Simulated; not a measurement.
Yb:
```
CELL_PARAMETERS angstrom
      0.00000     2.54431     2.54431
      2.54431     0.00000     2.54431
      2.54431     2.54431     0.00000
ATOMIC_POSITIONS crystal
  Yb 0.00000 0.00000 0.00000
```

Relaxed with PBE+D3(BJ). Special points in fractions of this cell's reciprocal vectors: Γ (0.000, 0.000, 0.000); X (0.500, 0.000, 0.500); U (0.625, 0.250, 0.625); K (0.375, 0.375, 0.750); L (0.500, 0.500, 0.500); W (0.500, 0.250, 0.750).

### Question
List the band energies nearest the Fermi level at these points for PBE+D3(BJ) in a plane-wave PAW code.

### Answer
In eV from the Fermi level; about four levels below and three above (degenerate sets whole), none deeper than 8.9 eV; points with the same levels are listed once.

| k | below | above |
|---|---|---|
| Γ | -0.42 -0.42 -0.42 -0.31 -0.31 -0.31 | 2.95 2.95 2.95 |
| X | -0.35 -0.34 -0.34 -0.05 | 2.06 7.02 7.51 7.51 |
| U | -0.40 -0.35 -0.33 -0.18 | 0.09 1.42 4.80 |
| L | -0.43 -0.43 -0.43 -0.32 -0.32 -0.30 | 0.58 2.70 2.70 |
| W | -0.39 -0.39 -0.35 -0.04 | 0.86 0.86 3.12 |

Space group Fm-3m (fcc (Cu type)). The PBE+D3(BJ) relaxation kept the symmetry of its start. The workflow began spin-polarised and lost its moments. The volume lies over 15 % below that of the usual cell of this phase: another minimum, or an error of the functional. The 4f shell is in the valence. No Hubbard U is applied. The pairwise dispersion correction was not fitted to metals. Scalar-relativistic: spin–orbit coupling is off unless named, which matters more the heavier the elements.

Potentials: the earlier of the program's two PAW sets.
